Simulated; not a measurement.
Ra2Si (antifluorite structure)

Level of theory: DFT, PBE, scalar-relativistic, no spin polarisation; plane waves to 600 eV with PAW datasets, Γ-centred 8×8×8 mesh, 0.05 eV Gaussian smearing; PAW files: the program's generated set soft_2.

Space group Fm-3m (No. 225). a = 8.205 Å, b = 8.205 Å, c = 8.205 Å, α = 90.00°, β = 90.00°, γ = 90.00°
```csv
atom,site,symmetry,x,y,z
Ra,8c,-43m,0.2500,0.7500,0.7500
Si,4a,m-3m,0.0000,0.0000,0.0000
```

The start was a prototype's sites filled with these elements, not a measured cell.

The cell above was scaled in volume, its shape and atoms being fixed by the lattice's symmetry. Energies are counted from the cell above.

```
V (Å³/atom)  ΔE (meV/atom)  P (GPa)
      43.50            9.0     1.20
      44.19            4.6     0.83
      45.11            1.1     0.39
      46.03            0.0    -0.02
      46.95            1.1    -0.38
      47.87            4.3    -0.71
      49.25           12.4    -1.15
      50.63           24.0    -1.53
```

(1) What do the points give for the equilibrium volume, the bulk modulus and its pressure derivative (third-order Birch–Murnaghan)?

Answer:

(1) V0 = 46.00 Å³/atom, B0 = 19.3 GPa, B0′ = 4.0.

B0·V0 = 19.3 GPa × 46.00 Å³ = 5.54 eV/atom sets the scale: near the minimum ΔE ≈ ½ B0 V0 x², with x = V/V0 − 1, and a pressure of 0.19 GPa squeezes the volume by about 1 %. At the ends of the curve: x = −5.4 % predicts 8.2 meV/atom and the run gives 9.0; x = +10.1 % predicts 28.1 meV/atom and the run gives 24.0. Compression costs more and expansion less than the parabola says, since the crystal stiffens as it shrinks; B0′ measures that.

These numbers lack spin–orbit coupling. The run is a metal.

Time and hardware: 8 of the runs behind this (PBE single point; inputs of 3 atoms) took 4.8 to 35 s of wall time each (median 5.6 s), on 2 threads (processor not recorded). Launch command: `dft run input.yaml --threads 2 --pin off --max-ram 3072MiB --backend cpu --events-out ev --progress --plain --runs-dir out`. The program was a development build.
